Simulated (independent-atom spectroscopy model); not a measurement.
**SrMgFeO₃: X-ray fluorescence**

Material: SrMgFeO₃, density 4.641 g/cm³ (from a DFT-relaxed cell). Simulated primary fluorescence of a thick homogeneous sample (Sherman equation, xraylib cascade cross sections); no secondary enhancement or detector response. Only a fixed set of main lines is modelled (Kα, Kβ; from Sc Lℓ, Lη, Lα, Lβ1-4,6,15, Lγ1-3; from Gd Mα and Mβ, which are rough), and Siegbahn partners within 80 eV are merged at their weighted mean. Lines under 1 keV or 0.3 % are left out.

Conditions: 17.479 keV photons, incidence 60°, take-off 40° from the surface.

```
energy (keV)  assignment  relative intensity  depth (μm)
       6.400    Fe Kα1,2                 6.0         9.1
       7.058    Fe Kβ1,3                0.99          11
      14.142    Sr Kα1,2               100.0          22
      15.832    Sr Kβ1,3                18.0          25
      16.085      Sr Kβ2                 2.3          25
```

The depth is the 1/e sampling depth of each line in this geometry.

No peak is listed for Mg, O: its lines are not excited, lie outside the range or fall under the cut.
